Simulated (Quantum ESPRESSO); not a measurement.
# How field gradients follow strain in Na$_{2}$MoO$_{4}$ (Fd-3m)

```xyz
14
Lattice="0.0000 4.5156 4.5156 4.5156 0.0000 4.5156 4.5156 4.5156 0.0000" Properties=species:S:1:pos:R:3 pbc="T T T"
Na     5.6445     5.6445     5.6445
Na     5.6445     3.3867     3.3867
Na     3.3867     3.3867     5.6445
Na     3.3867     5.6445     3.3867
Mo     0.0000     0.0000     0.0000
Mo     2.2578     2.2578     2.2578
O      3.2811     3.2811     3.2811
O      8.0080     5.5389     5.5389
O      5.7502     5.7502     3.2811
O      5.5389     8.0080     5.5389
O      3.2811     5.7502     5.7502
O      8.0080     8.0080     8.0080
O      5.7502     3.2811     5.7502
O      5.5389     5.5389     8.0080
```
The geometry is a computed Materials Project entry, not a measured one. It is Na2MoO4 in Fd-3m; whether this form has been observed was not checked. Stability against distortions was not tested. Forces on the atoms reach 0.15 eV/Å at this level. The run has no spin polarisation.

Isotropic strain: all lattice vectors are scaled together, so the volume changes by about three times as much; fractional positions kept.

Method: field gradients by a PBE PAW density (pw.x of a modified build of Quantum ESPRESSO, JTH datasets) with the all-electron reconstruction of Petrilli and co-workers, 30 Ha, k-mesh 5×5×5 through Γ. Values are those of the named site's first atom. Cores are frozen. Against all-electron runs on small test molecules, this scheme's |Vzz| missed by +6 % on Mo, −2 to +6 % on O. Na had no test against all-electron runs. Static lattice: thermal averaging is not included.

Unchanged cell: Vzz O (a.u.) = 0.225.

How do these values move along the path (lattice scale factor: 0.98, 1.02)?


```tsv
lattice scale factor	Vzz O (a.u.)
0.98	0.180
1	0.225
1.02	0.270
```
